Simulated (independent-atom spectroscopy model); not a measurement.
# LaNi₂P₂: neutron scattering length density

Material: LaNi₂P₂, density 6.834 g/cm³ (from a cell in the Crystallography Open Database). Calculated from tabulated bound coherent scattering lengths (real part) and cross sections, with absorption scaled as 1/v; nuclear scattering only.

Wavelength 4.75 Å.

| Quantity | Value |
| --- | --- |
| Scattering length density | 5.06 × 10⁻⁶ Å⁻² |
| Critical q | 0.0159 Å⁻¹ |
| Absorption coefficient | 0.625 cm⁻¹ |
| Incoherent coefficient | 0.149 cm⁻¹ |
| N × coherent cross section (no crystal structure) | 0.540 cm⁻¹ |
| 1/e length, absorption and incoherent | 12.9 mm |
| X-ray scattering length density at Cu Kα (rₑNΣf₁, Henke) | 49.7 × 10⁻⁶ Å⁻² |
